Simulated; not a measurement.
The relaxed structure here is a generated cell of Ru: the first start was made by placing the elements on the sites of a structure type, and the end was not matched to a known phase here, so it may be hypothetical. Known forms of Ru include space group No. 194.

The end point of a relaxation of Ru. Method: r2SCAN (plane waves to 500 eV, PAW, scalar-relativistic).

```cif
data_Ru
_chemical_formula_sum 'Ru1'
_space_group_name_H-M_alt 'P 1'
_space_group_IT_number 1
_cell_length_a 2.64074
_cell_length_b 2.64074
_cell_length_c 2.64074
_cell_angle_alpha 105.469
_cell_angle_beta 105.469
_cell_angle_gamma 117.811
loop_
_space_group_symop_operation_xyz
  'x, y, z'
loop_
_atom_site_label
_atom_site_type_symbol
_atom_site_fract_x
_atom_site_fract_y
_atom_site_fract_z
_atom_site_occupancy
Ru1 Ru 0.50000 0.50000 0.00000 1
```

Find the space group and the Wyckoff positions (tolerance 0.01 Å).

Space group I4/mmm (No. 139); a = 3.1980 Å, b = 3.1980 Å, c = 2.7276 Å, α = 90.00°, β = 90.00°, γ = 90.00°

| atom | site | symmetry | x | y | z |
|---|---|---|---|---|---|
| Ru | 2b | 4/mmm | 0.0000 | 0.0000 | 0.5000 |

This is the AFLOW prototype A_tI2_139_a (A_a).

Give the shortest distances between elements (the closest pairs, up to four, under 3.6 Å).

Ru–Ru 2.64 Å.

```yaml
volume_per_atom: 13.95 Å³
density: 12.03 g/cm³
band_gap: zero (metallic)
Density of states at the Fermi level: about 2.5 states/eV/atom (0.05 eV Fermi–Dirac broadening, 22×22×22 k-mesh)
```

The run was made without spin polarisation, so a magnetic state was not tested and is not ruled out.

The run could not lose the symmetry of its start: the end is stationary, and may be a saddle point rather than a minimum.

It was reached from a disturbed copy of a Pm-3m (No. 221) cell (simple cubic type), against which it lies -0.58 eV/atom.
